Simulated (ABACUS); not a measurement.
Input and output of a self-consistent single point for TePb (I4mm, 2 atoms in the cell; from Materials Project mp-19717, changed as shown) (ABACUS).

Level of theory: PBE, PseudoDojo 0.5 standard norm-conserving PBE (tails mended) pseudopotentials (plane waves; ABACUS).

The change in words: atom 2 moved by -0.04 angstrom along x. Reference geometry (Fm-3m):
```
CELL_PARAMETERS angstrom
      0.00000     3.27089     3.27089
      3.27089     0.00000     3.27089
      3.27089     3.27089     0.00000
ATOMIC_POSITIONS crystal
  Te 0.00000 0.00000 0.00000
  Pb 0.50000 0.50000 0.50000
```

Reference input (self-consistent single point, DFT, PBE, plane waves, PseudoDojo 0.5 standard norm-conserving PBE (tails mended) pseudopotentials): KPT = Gamma 8 8 8 0 0 0; basis_type = pw; dft_functional = PBE; ecutwfc = 82.3 Ry; smearing_method = gaussian; smearing_sigma = 0.000734986 Ry; potentials = PseudoDojo 0.5 standard norm-conserving PBE (tails mended); symmetry = 1; symmetry_prec = 1e-05; ks_solver = cg; scf_nmax = 100; scf_thr = 1.0e-09 Ry. This run's input differs from it in these lines:

```diff
@@ -44,3 +44,3 @@
 1
-   3.2708950000    3.2708950000    3.2708950000 1 1 1
+   3.2308919542    3.2708950000    3.2708950000 1 1 1
 # file: KPT
```

Output, abridged:

```
 SELF-CONSISTENT
 -------------------------------------------
                                 init_chg = atomic

 PW ALGORITHM --------------- ION=   1  ELEC=   1--------------------------------
 Notice: Threshold on eigenvalues was too large.

 Density error is 0.0398304989709
                          Error Threshold = 0.000152060208025
 E_KohnSham     -349.3898912070      -4753.6933440157
 E_Fermi        0.6404776261         8.7141451563

 PW ALGORITHM --------------- ION=   1  ELEC=   2--------------------------------

 Density error is 0.0030451793215
                          Error Threshold = 0.000132768329903
   [... lines left out ...]

 Density error is 4.10756657428e-09
                          Error Threshold = 8.15251661256e-11
 E_KohnSham     -349.4010985359      -4753.8458275480
 E_Fermi        0.6547538482         8.9083831233

 PW ALGORITHM --------------- ION=   1  ELEC=   9--------------------------------

 Density error is 2.31040883884e-10
                          Error Threshold = 1.36918885809e-11
 E_KohnSham     -349.4010985370      -4753.8458275628
 E_KS(sigma->0) -349.4010985370      -4753.8458275628
 E_entropy(-TS) -0.0000000000        -0.0000000000
 E_Fermi        0.6547412555         8.9082117906
 charge density convergence is achieved
 final etot is -4753.8458276 eV
 EFERMI = 8.9082117906 eV

 STATE ENERGY(eV) AND OCCUPATIONS    NSPIN == 1
   [... 22 lines left out ...]

 TOTAL-FORCE (eV/Angstrom)
                       Te1        -0.0118537607         0.0000000000         0.0000000000
                       Pb1         0.0118537607         0.0000000000         0.0000000000

 TOTAL-STRESS (KBAR)
         4.5760681098         0.0000000000        -0.0000000000
         0.0000000000         4.0474191118        -0.0000000000
         0.0000000000        -0.0000000000         4.0474191118
 TOTAL-PRESSURE: 4.223635 KBAR

 --------------------------------------------
 !FINAL_ETOT_IS -4753.8458275627581315 eV
 --------------------------------------------
```

The run converged in 9 iterations. Against the reference run the free energy is nearly the same (within 1 meV/atom), the pressure moves little (0.40 to 0.42 GPa), the largest force goes from 0.000 to 0.012 eV/Å and the gap on the mesh moves little (0.809 to 0.817 eV).

Spin-orbit coupling is left out, which matters for bands and gaps with elements this heavy. The structure comes from a collection of computed structures, made at another level of theory; the collection holds predicted forms beside known ones.

Cost on one core: around 8 core-minutes (rough).

“Tails mended”: in these copies of the files the far tail of each local potential was reset to the Coulomb form.
